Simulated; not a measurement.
Zn2SeS:
Space group P-4m2 (No. 115); a = b = 3.9088 Å, c = 5.5249 Å, α = β = γ = 90.00°

```csv
atom,site,symmetry,x,y,z
Zn,2g,2mm.,0.0000,0.5000,0.2371
Se,1d,-4m2,0.0000,0.0000,0.5000
S,1b,-4m2,0.5000,0.5000,0.0000
```

Relaxed at zero pressure with r²SCAN in a plane-wave PAW code.

**Question.** The volume is lowered by 9 % and shape and atoms relax at that volume. What pressure results, and how do the axes share the change?

**Answer.** 8.3 GPa; a -3.1 %, b -3.1 %, c -3.1 %; the energy rises by 45 meV/atom.

**Question.** The gap sampled on the k-mesh is 2.17 eV before. And after?

**Answer.** 2.53 eV.

**Question.** Give the new structure.

**Answer.** 
Space group P-4m2 (No. 115); a = 3.7886 Å, b = 3.7886 Å, c = 5.3519 Å, α = 90.00°, β = 90.00°, γ = 90.00°

```json
[
 {"atom": "Zn", "site": "2g", "symmetry": "2mm.", "x": "0.0000", "y": "0.5000", "z": "0.2362"},
 {"atom": "Se", "site": "1d", "symmetry": "-4m2", "x": "0.0000", "y": "0.0000", "z": "0.5000"},
 {"atom": "S", "site": "1b", "symmetry": "-4m2", "x": "0.5000", "y": "0.5000", "z": "0.0000"}
]
```

The phase is kept; no other phase was compared at this pressure.

The first step of the workflow began from a Materials Project structure, measured or hypothetical; the Crystallography Open Database copy checked does not list it. Whether it is the stable phase at ambient conditions was not checked. The cell was relaxed with r²SCAN under the symmetry of its start; its stability against distortions is not shown here. Spin–orbit coupling is left out wherever it is not named.

Potentials: the later of the program's two PAW sets.
